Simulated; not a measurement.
**MgBe: settings compared**

The command:

```bash
dft run input.yaml --threads 1 --pin off --max-ram 2560MiB --backend cpu --events-out ev --progress --plain --runs-dir out
```

The input file (plane waves):

```yaml
crystal:
  lattice:
    - [3.050899, 0.0, 0.0]
    - [0.0, 3.050899, 0.0]
    - [0.0, 0.0, 3.050899]
  atoms:
    - { symbol: Be, position: [0.5, 0.5, 0.5] }
    - { symbol: Mg, position: [0.0, 0.0, 0.0] }
  symmetry: { tolerance: 0.0003 }
kpoints:
  mp_grid: { grid: [6, 6, 6], shift: [0, 0, 0] }
magnetization:
  spin_polarized: false
scf:
  occupations: { method: fermi_dirac }
hamiltonian:
  pseudopotentials: { kind: paw }
  xc: pbe
basis:
  ecutwfc: 420
output:
  forces: true
  stress: true
  eigenvalues: true
relax:
  max_steps: 40
  cell: {}
```

Origin of the cell: a known structure type with other elements, at an estimated volume, so it need not be a known compound.

The smearing width isn't typed, so it takes its default of 0.1 eV.

Output of this run (shortened):

```
SCF iter   1: F=—  HF=-2015.819069 eV  Δρ=1.70e-3  dr2=5.87e-4
SCF iter   2: F=—  HF=-2015.818980 eV  Δρ=1.07e-3  dr2=2.64e-4
SCF iter   3: F=—  HF=-2015.819013 eV  Δρ=3.11e-4  dr2=1.34e-5
SCF iter   4: F=—  HF=-2015.819002 eV  Δρ=6.41e-5  dr2=4.43e-7
SCF iter   5: F=-2015.819002 eV  HF=-2015.819002 eV  Δρ=1.18e-5  dr2=1.41e-8
SCF iter   6: F=-2015.819002 eV  HF=-2015.819002 eV  Δρ=3.80e-6  dr2=1.57e-9
relax step   1: F+E_penalty+E_count = -2015.819002 eV  Δ(F+E_penalty+E_count) = +0.000e0 eV  max|allowed force component| = 0.0 eV/Å  Δτ_max = 0.0000 Å  P = +1.800 GPa  Ω = 28.398 Å³  (6 SCF […]
relax step   2: F+E_penalty+E_count = -2015.823379 eV  Δ(F+E_penalty+E_count) = -4.377e-3 eV  max|allowed force component| = 0.0 eV/Å  Δτ_max = 0.0000 Å  P = -0.128 GPa  Ω = 29.276 Å³  energy […]
relax step   3: F+E_penalty+E_count = -2015.823409 eV  Δ(F+E_penalty+E_count) = -3.034e-5 eV  max|allowed force component| = 0.0 eV/Å  Δτ_max = 0.0000 Å  P = -0.005 GPa  Ω = 29.216 Å³  energy […]
relax step   4: F+E_penalty+E_count = -2015.823476 eV  Δ(F+E_penalty+E_count) = -6.647e-5 eV  max|allowed force component| = 0.0 eV/Å  Δτ_max = 0.0000 Å  P = -0.004 GPa  Ω = 29.216 Å³  stress off target by 4.36e-3 GPa […]
SCF 4 converged in 4 iterations: F = -2015.823476 eV  dr2 = 1.44e-12
basis re-selected at this cell: Δ(F+E_penalty+E_count) = -6.647e-5 eV, ΔP = +0.001 GPa vs the last step (what re-selecting the basis moved, of the pressure what is left beyond the Pulay corre […]
SCF converged after 4 iterations
Free energy (F): -2015.823476 eV
Harris-Foulkes:  -2015.823476 eV  (|F-HF|=2.27e-12)
Internal energy: -2015.797611 eV  (E = F + TS)
E sigma→0 (E₀):  -2015.810543 eV
Entropy (-TS):   -0.025865 eV (-12.932 meV/atom)
Fermi energy:    6.771561 eV
--- Per-component energies (eV) ---
  E_band       = -338.080421
  E_kinetic    = 93.487747
  E_local      = -1644.421940  (includes V_loc(G=0)·N_el)
  E_nonlocal   = 99.904621
  E_hartree    = 598.891778
  E_xc         = -47.578118
  E_vxc        = -56.693536  (∫ρ·V_xc dr)
  E_paw        = -351.298880  (= ΣΔE_a)
  E_vpaw       = -28.140871  (= ΣTr[D̂ρ^β])
  E_aug_tail   = 0.000000  (compensation charges beyond the density's cutoff)
  E_ewald      = -764.782820
  E_smearing   = -0.025865  (= −TS)
  Σ components = -2015.823476   (vs F -2015.823476, Δ=0.00e0)
--- Forces (eV/Å), atoms counted from 1 ---
  atom   1  Be     0.000000     0.000000     0.000000
  atom   2  Mg    -0.000000    -0.000000     0.000000
  max |Σ_I F_I| component: 0.0 eV/Å
--- Stress (GPa, compression-positive) ---
       -0.004360       0.000000       0.000000
        0.000000      -0.004360       0.000000
        0.000000       0.000000      -0.004360
  P = ⅓ Tr σ = -0.0044 GPa (-0.044 kbar)
--- Relaxed structure (3 steps of the walk, 3 accepted, 1 SCFs on fresh bases) ---
  F+E_penalty+E_count = -2015.823476 eV   max|allowed force component| = 0.0 eV/Å   (the final SCF, on the basis selected at the relaxed cell)
  cell:  # Å, volume = 29.2158 Å³
    - [3.079917, 0.0, 0.0]
    - [0.0, 3.079917, 0.0]
    - [0.0, 0.0, 3.079917]
  atoms:
    - { symbol: Be, position: [0.500000, 0.500000, 0.500000] }
    - { symbol: Mg, position: [0.0, 0.0, 0.0] }
```

The same input was run again with these changes:

1. `kpoints.mp_grid.shift` [0, 0, 0] → [0.5, 0.5, 0.5]; `kpoints.mp_grid.grid` [6, 6, 6] → [5, 5, 5]
2. `scf.lower_state_search` default → full; `basis.ecutwfc` 420 → "25.7 Ry"
3. `hamiltonian.dispersion` default → d4
4. `relax.max_steps` 40 → 2; `scf.max_iter` default → 60

```csv
run,end,SCF iterations,volume (Å³/atom),max force component (eV/Å),moment (μB),ΔE(σ→0) (meV/atom)
base,converged,17,14.61,0.000,–,0
1,converged,17,14.56,0.000,–,5.78
2,converged,26,14.60,0.000,–,1.36
3,converged,16,14.36,0.000,–,–
4,relaxation steps ran out,12,–,–,–,–
```

Energies are compared only where functional, datasets, charge and starting cell are the same.

Not properties of the system: run 1 (too coarse or loose: `kpoints.mp_grid.grid` = [5, 5, 5]).

Caveats of the base run: the k mesh is coarse if the cell is a metal; the relaxation held the start's symmetry, so the end may be a saddle point.

Run 2: the cutoff lies below the datasets' advice; the end state was compared with a single point and may differ.
Run 3: the relaxed geometry lies near a switch of the dispersion coefficients.

The base run took 1.9 s on 1 thread of Arm Neoverse V2, on a shared host, peak memory 0.26 GiB, from the program's own first density.
